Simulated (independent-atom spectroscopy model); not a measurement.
Calculated for a thin film: kinematic factor at the mean atomic weight, Rutherford cross section in the laboratory frame with L'Ecuyer screening, area = atoms × cross section. Energy loss, isotope splitting and nuclear resonances are left out, resolution is ideal, and atoms about as light as the ion give no peak. Conditions: 2 MeV ⁴He ions, scattering angle 120°.

Task: Which composition gives this spectrum?

| energy (keV) | relative intensity |
| --- | --- |
| 1052 | 5.1 |
| 1786 | 23.4 |
| 1827 | 100.0 |

In this model the signal per atom, relative to the largest, is 0.0257 for the peak at 1052, 0.701 for the peak at 1786, 1.00 for the peak at 1827.

A. CsPd₂F₅
B. Cs₂PdF₆
C. Cs₃PdF₆
D. Cs₂Pd₃F₅

Result: C. Assignments: 1052 F, 1786 Pd, 1827 Cs. Intensity over signal per atom gives F 5.1/0.0257 ≈ 200, Pd 23.4/0.701 ≈ 33, Cs 100.0/1.00 ≈ 100, in the ratio 6 : 1 : 3.
